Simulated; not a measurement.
## Ti3Be: rattling a relaxed structure

All numbers below come from an electronic-structure code, DFT PBE, scalar-relativistic, plane waves, PAW. Cutoff 420 eV; k points 12×12×12 on the computed 4-atom cell (Γ-centred); Gaussian smearing, width 0.10 eV; no spin polarisation.

The cell below (4 atoms, Pm-3m (No. 221)) is relaxed within its symmetry. It is a trial structure, and others of Ti3Be can lie lower.

```xyz
4
Lattice="3.9090 0.0000 0.0000 0.0000 3.9090 0.0000 0.0000 0.0000 3.9090" Properties=species:S:1:pos:R:3 pbc="T T T"
Ti    0.0000    1.9545    1.9545
Ti    1.9545    0.0000    1.9545
Ti    1.9545    1.9545    0.0000
Be    0.0000    0.0000    0.0000
```

For the test a repeat of it with 8 atoms was strained at random by about 1.5 %, the atoms were moved at random (σ = 0.15 Å), and all was relaxed without symmetry on a coarse k mesh with 0.1 eV smearing.


Question: Is the structure stable against such a distortion?

Answer: It returns to Pm-3m (No. 221), within 1 meV/atom of the start's energy. No instability shows in this cell, though one random start can't exclude a very soft mode.

Cost: 3 runs of about 2.4 core-minutes in all, on Intel Xeon 6975P-C (Granite Rapids) (shared hosts).